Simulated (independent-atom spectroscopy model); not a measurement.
# GaCuSeS: X-ray fluorescence

Material: GaCuSeS, density 4.982 g/cm³ (from a DFT-relaxed cell). Calculated with the Sherman equation for a thick sample under monochromatic light: primary fluorescence only, ideal detector. Only a fixed set of main lines is modelled (Kα, Kβ; from Sc Lℓ, Lη, Lα, Lβ1-4,6,15, Lγ1-3; from Gd Mα and Mβ, which are rough), and Siegbahn partners within 80 eV are merged at their weighted mean. Lines under 1 keV or 0.3 % are left out.

Conditions: 59.54 keV photons, incidence 90°, take-off 30° from the surface.

```
energy (keV)  assignment  relative intensity  depth (μm)
       8.041    Cu Kα1,2                63.6          14
       8.905    Cu Kβ1,3                11.2          19
       9.243    Ga Kα1,2                62.2         9.4
      10.263    Ga Kβ1,3                11.3          12
      11.208    Se Kα1,2               100.0         9.1
      12.494    Se Kβ1,3                19.9          12
      12.652      Se Kβ2                 1.1          12
```

The depth is the 1/e sampling depth of each line in this geometry.

No peak is listed for S: its lines are not excited, lie outside the range or fall under the cut.
